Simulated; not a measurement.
The end point of a relaxation of Ge. Space group I4₁/amd (No. 141), AFLOW prototype A_tI4_141_a (A5, as in Sn). These are r2SCAN (plane waves to 500 eV, PAW, scalar-relativistic) values and carry that method's errors.

```cif
data_Ge2
_chemical_formula_sum 'Ge2'
_space_group_name_H-M_alt 'P 1'
_space_group_IT_number 1
_cell_length_a 3.89568
_cell_length_b 3.89568
_cell_length_c 3.89568
_cell_angle_alpha 97.607
_cell_angle_beta 97.607
_cell_angle_gamma 137.327
loop_
_space_group_symop_operation_xyz
  'x, y, z'
loop_
_atom_site_label
_atom_site_type_symbol
_atom_site_fract_x
_atom_site_fract_y
_atom_site_fract_z
_atom_site_occupancy
Ge1 Ge 0.75000 0.25000 0.50000 1
Ge2 Ge 0.00000 0.00000 0.00000 1
```

- Volume per atom: 18.66 Å³
- Band gap: zero (metallic)
- Density of states at the Fermi level: about 0.41 states/eV/atom (0.05 eV Fermi–Dirac broadening, 19×19×19 k-mesh)
- Shortest distances: Ge–Ge 2.66 Å
- k-mesh: 19×19×19

Band energies at high-symmetry points (eV from the Fermi level; labels of this space group; no spin-orbit coupling), from −5 eV up to 3.5 eV:

```tsv
point	energies
Γ	-3.90 -2.42 -2.42
X	0.69 0.69 2.36 2.36
M	–
Z	-3.89 -3.83 -3.83
Z0	-3.89 -3.83 -3.83
P	-4.50 -4.50
N	-2.62 -2.09 -1.55 2.80
```

No spin polarisation in the result.

The run could not lose the symmetry of its start.

It was reached from a disturbed copy of a P6/mmm (No. 191) cell (AFLOW prototype A_hP1_191_a (A_f, as in Sn)), against which it lies -0.02 eV/atom.

The relaxed structure has the type that Ge is known to take under pressure; here it was relaxed at zero pressure, from a generated start.
